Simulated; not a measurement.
Input:

InN:
```
CELL_PARAMETERS angstrom
      0.00000     2.31921     2.31921
      2.31921     0.00000     2.31921
      2.31921     2.31921     0.00000
ATOMIC_POSITIONS crystal
  N  0.00000 0.00000 0.00000
  In 0.50000 0.50000 0.50000
```

This is the HSE06-relaxed structure.

### Question
All from plane-wave PAW HSE06, unless another level is named. Predict the band gap.

### Answer
1.05 eV (indirect).

### Question
And the smallest direct gap on the standard path?

### Answer
1.94 eV.

### Question
What about the conduction-band minimum?

### Answer
at Γ.

### Question
Give the valence-band maximum.

### Answer
at L.

Space group Fm-3m (rock salt). This is a known high-pressure phase of the composition, computed here at zero pressure and temperature. The cell was relaxed with HSE06 under the symmetry of its start; its stability against distortions is not shown here. The hybrid was solved on a coarse mesh, the path and, where they were found, the r²SCAN edge points; its band edges are the extreme levels among these. Spin–orbit coupling is left out wherever it is not named.

Potentials: the later of the program's two PAW sets.
